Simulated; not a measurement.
A starting guess for LiF:

```yaml
crystal:
  lattice:
    - [0.00000, 2.00865, 2.00865]
    - [2.00865, 0.00000, 2.00865]
    - [2.00865, 2.00865, 0.00000]
  atoms:
    - { symbol: Li, position: [0.00000, 0.00000, 0.00000] }
    - { symbol: F, position: [0.50000, 0.50000, 0.50000] }
```

### Question
What pressure does DFT-PBEsol with PAW potentials find here?

### Answer
-0.5 GPa.

### Question
Cell and atoms are relaxed under the start's symmetry. What changes?

### Answer
The volume shrinks by 0.7 % and the energy changes by 0 meV/atom; space group Fm-3m. Structure at the end of this relaxation, on a 10×10×10 k-mesh:
```yaml
crystal:
  lattice:
    - [0.00000, 2.00390, 2.00390]
    - [2.00390, 0.00000, 2.00390]
    - [2.00390, 2.00390, 0.00000]
  atoms:
    - { symbol: Li, position: [0.00000, 0.00000, 0.00000] }
    - { symbol: F, position: [0.50000, 0.50000, 0.50000] }
```

Symmetry was held in the PBEsol relaxation.

Potentials: the later of the program's two PAW sets.
